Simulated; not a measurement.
A geometry of ZnCu away from equilibrium: the start of the relaxation of a generated cell, ZnCu built in the AFLOW prototype AB_tI16_141_e_e (B_g, as in BMo). Method: PBE (plane waves to 420 eV, PAW, scalar-relativistic). Γ-centred k-mesh 14×14×14 on the run's cell (coarser than for final values), Fermi–Dirac smearing 0.05 eV.

```xyz
8
Lattice="-1.6731 1.6731 9.1190 1.6731 -1.6731 9.1190 1.6731 1.6731 -9.1190" Properties=species:S:1:pos:R:3 pbc="T T T"
Zn     0.0000     0.0000     6.4198
Zn     1.6731     0.0000     7.2588
Zn     0.0000     0.0000    11.8183
Zn     1.6731     0.0000     1.8603
Cu     0.0000     0.0000     3.5747
Cu     0.0000     1.6731     0.9849
Cu     0.0000     0.0000    14.6634
Cu     0.0000     1.6731     8.1342
```

Question: Give the Cartesian forces on all atoms (eV/Å).

Answer: 
| atom | Fx | Fy | Fz |
|---|---|---|---|
| Zn1 | 0.00 | 0.00 | -9.68 |
| Zn2 | 0.00 | 0.00 | 9.68 |
| Zn3 | 0.00 | 0.00 | 9.68 |
| Zn4 | 0.00 | 0.00 | -9.68 |
| Cu5 | 0.00 | 0.00 | 1.84 |
| Cu6 | 0.00 | 0.00 | -1.84 |
| Cu7 | 0.00 | 0.00 | -1.84 |
| Cu8 | 0.00 | 0.00 | 1.84 |

Question: What is the pressure?

Answer: +44.5 GPa, compression positive.

Question: How much energy per atom can still be gained by relaxing?

Answer: 1.11 eV/atom; the path ends in I4₁/amd (No. 141) (AFLOW prototype AB_tI16_141_e_e (B_g, as in BMo)).

No spin polarisation in the result.

The run could not lose the symmetry of its start: the end is stationary, and may be a saddle point rather than a minimum.

The end of the path is a generated cell of ZnCu: the first start was made by placing the elements on the sites of a structure type, and the end was not matched to a known phase here, so it may be hypothetical. Known forms of ZnCu include space group No. 221.
